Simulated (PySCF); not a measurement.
A molecule has these computed properties:

orbital gap (HF/def2-TZVP, PySCF; gas phase, geometry B3LYP-D3(BJ)/def2-SVP): 19.52 eV
mean static polarisability (PBE/def2-TZVP, PySCF; gas phase, geometry B3LYP-D3(BJ)/def2-SVP): 31.5 bohr³
highest occupied level (HF/def2-TZVP, PySCF; gas phase, geometry B3LYP-D3(BJ)/def2-SVP): -18.04 eV
mean static polarisability (HF/def2-TZVP, PySCF; gas phase, geometry B3LYP-D3(BJ)/def2-SVP): 23.7 bohr³
mean static polarisability (r2SCAN/def2-TZVP, PySCF; gas phase, geometry B3LYP-D3(BJ)/def2-SVP): 30.2 bohr³
dipole moment (HF/def2-TZVP, PySCF; gas phase, geometry B3LYP-D3(BJ)/def2-SVP): 0.00 D
dipole moment (r2SCAN/def2-TZVP, PySCF; gas phase, geometry B3LYP-D3(BJ)/def2-SVP): 0.00 D
orbital gap (r2SCAN/def2-TZVP, PySCF; gas phase, geometry B3LYP-D3(BJ)/def2-SVP): 6.99 eV
highest occupied level (PBE/def2-TZVP, PySCF; gas phase, geometry B3LYP-D3(BJ)/def2-SVP): -10.44 eV

Problem. Which substance is it?
A. HBrF2GeO (SMILES [OH][Ge]([F])([F])[Br])
B. C2H3AlF4O (SMILES C[O][Al]([F])[C](F)(F)F)
C. F4Ti (SMILES [F][Ti]([F])([F])[F])
D. C2H3ClF2O2Si (SMILES CC(=O)O[Si](F)(F)Cl)

Solution. C, F4Ti (SMILES [F][Ti]([F])([F])[F]). The others differ: C2H3ClF2O2Si (SMILES CC(=O)O[Si](F)(F)Cl) has highest occupied level -7.05 eV (PBE/def2-TZVP, PySCF; gas phase, geometry ωB97X-D3(BJ)/def2-SVP) and highest occupied level -13.02 eV (HF/def2-TZVP, PySCF; gas phase, geometry ωB97X-D3(BJ)/def2-SVP); HBrF2GeO (SMILES [OH][Ge]([F])([F])[Br]) has highest occupied level -12.60 eV (HF/def2-TZVP, PySCF; gas phase, geometry r2SCAN-D4/def2-SVP) and orbital gap 14.86 eV (HF/def2-TZVP, PySCF; gas phase, geometry r2SCAN-D4/def2-SVP); C2H3AlF4O (SMILES C[O][Al]([F])[C](F)(F)F) has highest occupied level -7.31 eV (PBE/def2-TZVP, PySCF; gas phase, geometry PBE0-D3(BJ)/def2-SVP) and highest occupied level -12.80 eV (HF/def2-TZVP, PySCF; gas phase, geometry PBE0-D3(BJ)/def2-SVP).
